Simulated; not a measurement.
One crystal and one scan (energy against volume) at two levels, PBE (plane waves to 420 eV, PAW, scalar-relativistic) and r2SCAN (plane waves to 500 eV, PAW, scalar-relativistic), each from its own relaxed cell and on its own mesh.

The crystal is Nb3Au (A15, Cr3Si type); the cell is scaled evenly about its relaxed volume V₀.

Energies are smeared free energies. Nb3Au is run without spin polarisation. Nb3Au was relaxed with its symmetry unable to fall. Spin-orbit coupling is left out, though Au is heavy. Both scans cover V/V₀ from 0.840 to 1.160.

```tsv
quantity	run 1	run 2
Lattice constant a (Å)	5.216	5.236
Pressure at the smallest volume (GPa)	49.0	46.6
Energy cost of the largest compression (meV/atom)	372	357
Energy cost of the largest expansion (meV/atom)	209	200
Bulk modulus B₀ (third-order Birch-Murnaghan fit) (GPa)	192.2	182.1
Pressure for 5 % compression (fit) (GPa)	11.0	10.5
```

Q: Which run is which level?

A: Run 2 is PBE, run 1 is r2SCAN. PBE gives the higher value for: lattice constant a. PBE gives the lower value for: pressure at the smallest volume; energy cost of the largest compression; energy cost of the largest expansion; bulk modulus B₀; pressure for 5 % compression.

(A scan under strain: stresses follow from slopes of the energy per volume, elastic moduli from its curvatures.)
